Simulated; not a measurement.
A starting guess for SiMo3:

```yaml
crystal:
  lattice:
    - [4.88900, 0.00000, 0.00000]
    - [0.00000, 4.88900, 0.00000]
    - [0.00000, 0.00000, 4.88900]
  atoms:
    - { symbol: Mo, position: [0.25000, 0.00000, 0.50000] }
    - { symbol: Mo, position: [0.50000, 0.75000, 0.00000] }
    - { symbol: Mo, position: [0.75000, 0.00000, 0.50000] }
    - { symbol: Mo, position: [0.50000, 0.25000, 0.00000] }
    - { symbol: Mo, position: [0.00000, 0.50000, 0.75000] }
    - { symbol: Mo, position: [0.00000, 0.50000, 0.25000] }
    - { symbol: Si, position: [0.00000, 0.00000, 0.00000] }
    - { symbol: Si, position: [0.50000, 0.50000, 0.50000] }
```

Task: What pressure does PBE in a plane-wave PAW code find here?

Result: 2.0 GPa.

Task: Cell and atoms are relaxed under the start's symmetry. What changes?

Result: The volume grows by 0.8 % and the energy changes by -1 meV/atom; space group Pm-3n. Structure at the end of this first relaxation, on a coarse k-mesh:
```yaml
crystal:
  lattice:
    - [4.90198, 0.00000, 0.00000]
    - [0.00000, 4.90198, 0.00000]
    - [0.00000, 0.00000, 4.90198]
  atoms:
    - { symbol: Mo, position: [0.25000, 0.00000, 0.50000] }
    - { symbol: Mo, position: [0.50000, 0.75000, 0.00000] }
    - { symbol: Mo, position: [0.75000, 0.00000, 0.50000] }
    - { symbol: Mo, position: [0.50000, 0.25000, 0.00000] }
    - { symbol: Mo, position: [0.00000, 0.50000, 0.75000] }
    - { symbol: Mo, position: [0.00000, 0.50000, 0.25000] }
    - { symbol: Si, position: [0.00000, 0.00000, 0.00000] }
    - { symbol: Si, position: [0.50000, 0.50000, 0.50000] }
```

The PBE relaxation kept the symmetry of its start. No spin polarisation was allowed.

Potentials: the later of the program's two PAW sets.
